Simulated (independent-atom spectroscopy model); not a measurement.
**X-ray reflectivity of Ga₂O₃ / Ir / Rh / Ni / Si**

Calculated: specular X-ray reflectivity by Parratt recursion with Névot-Croce roughness and Henke factors; no beam divergence or background; θ is the grazing angle of incidence, not 2θ. Photon energy 8047.8 eV; layers from the top.

```tsv
layer	density (g/cm³)	thickness (nm)	roughness of its top (nm)
Ga₂O₃	5.27	6.24	0.75
Ir	20.35	4.71	0.72
Rh	11.13	17.8	0.86
Ni	8.55	1.78	0.59
Si	2.33	substrate	0.59
```

| θ (°) | log₁₀ R |
| --- | --- |
| 0.08 | -0.01 |
| 0.11 | -0.01 |
| 0.14 | -0.01 |
| 0.17 | -0.01 |
| 0.2 | -0.02 |
| 0.23 | -0.02 |
| 0.26 | -0.02 |
| 0.29 | -0.03 |
| 0.32 | -0.04 |
| 0.35 | -0.05 |
| 0.38 | -0.07 |
| 0.41 | -0.10 |
| 0.44 | -0.15 |
| 0.47 | -0.28 |
| 0.5 | -0.46 |
| 0.53 | -0.52 |
| 0.56 | -0.70 |
| 0.59 | -0.92 |
| 0.62 | -0.92 |
| 0.65 | -0.88 |
| 0.68 | -0.97 |
| 0.71 | -1.17 |
| 0.74 | -1.33 |
| 0.77 | -1.36 |
| 0.8 | -1.41 |
| 0.83 | -1.60 |
| 0.86 | -1.93 |
| 0.89 | -2.24 |
| 0.92 | -2.34 |
| 0.95 | -2.46 |
| 0.98 | -2.78 |
| 1.01 | -3.40 |
| 1.04 | -4.06 |
| 1.07 | -3.75 |
| 1.1 | -3.67 |
| 1.13 | -3.85 |
| 1.16 | -4.23 |
| 1.19 | -4.29 |
| 1.22 | -3.78 |
| 1.25 | -3.48 |
| 1.28 | -3.41 |
| 1.31 | -3.50 |
| 1.34 | -3.59 |
| 1.37 | -3.47 |
| 1.4 | -3.33 |
| 1.43 | -3.31 |
| 1.46 | -3.46 |
| 1.49 | -3.72 |
| 1.52 | -3.86 |
| 1.55 | -3.77 |

The reflectivity stays below one half from 0.5° on. Away from its ends the grid shows 5 minima deeper than 0.02 in log₁₀ R, and log₁₀ R is -3.8 at 1.55°.
